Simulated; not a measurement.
Values for one crystal, relaxed and computed with PBE (plane waves, PAW); other levels are named.

```yaml
volume_per_atom: 25.08 Å³
electronic_character: metallic (no gap)
Formation energy from the elements (no fitted shifts): -0.070 eV/atom
Density of states at the Fermi level: 0.36 states/eV per atom (mean over ±0.08 eV)
```

### Question
Which compound is it?
A) PtSe2, R3m (Pt on 3a, Se on 3a, Se on 3a)
B) BPt, NiAs type
C) TePt, Pmma (Pt on 2e, Te on 2f)
D) TiTe2, R-3m (Ti on 3a, Te on 6c)

### Answer
C, TePt, Pmma (Pt on 2e, Te on 2f)

The start of the workflow was typed in or built on a structure type; neither database checked (COD, Materials Project) lists it. COD files the formula under space group No. 166, 194. Its standing as an ambient phase is unchecked. The PBE relaxation kept the symmetry of its start; whether a distortion lowers the energy is not shown. No spin polarisation was allowed. The volume moved by 28 % from the start of the relaxation. The references are the lowest solids computed at this level, not always the standard phases. Spin–orbit coupling is left out wherever it is not named.

Potentials: the later of the program's two PAW sets.
